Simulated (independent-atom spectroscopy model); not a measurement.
**X-ray reflectivity of ZnSe / HfN / GaN**

Simulated: specular X-ray reflectivity by Parratt recursion with Névot-Croce roughness and Henke factors; no beam divergence or background; θ is the grazing angle of incidence, not 2θ. Photon energy 17479.3 eV; layers from the top.

```tsv
layer	density (g/cm³)	thickness (nm)	roughness of its top (nm)
ZnSe	4.64	3.98	0.83
HfN	11.89	48.7	0.44
GaN	6.15	substrate	0.11
```

(θ (°), log₁₀ R): (0.060, -0.02), (0.070, -0.03), (0.080, -0.03), (0.090, -0.03), (0.100, -0.04), (0.110, -0.05), (0.120, -0.05), (0.130, -0.06), (0.140, -0.07), (0.150, -0.08), (0.160, -0.10), (0.170, -0.12), (0.180, -0.15), (0.190, -0.20), (0.200, -0.29), (0.210, -0.53), (0.220, -0.89), (0.230, -1.13), (0.240, -1.53), (0.250, -1.58), (0.260, -1.91), (0.270, -2.20), (0.280, -2.01), (0.290, -2.55), (0.300, -2.64), (0.310, -2.27), (0.320, -2.61), (0.330, -3.05), (0.340, -2.41), (0.350, -2.47), (0.360, -3.12), (0.370, -2.61), (0.380, -2.41), (0.390, -2.80), (0.400, -2.96), (0.410, -2.50), (0.420, -2.59), (0.430, -3.13), (0.440, -2.78), (0.450, -2.56)

The reflectivity stays below one half from 0.21° on. Away from its ends the grid shows 6 minima deeper than 0.02 in log₁₀ R, and log₁₀ R is -2.6 at 0.45°. Above the critical angle this step would barely resolve the fastest fringes.
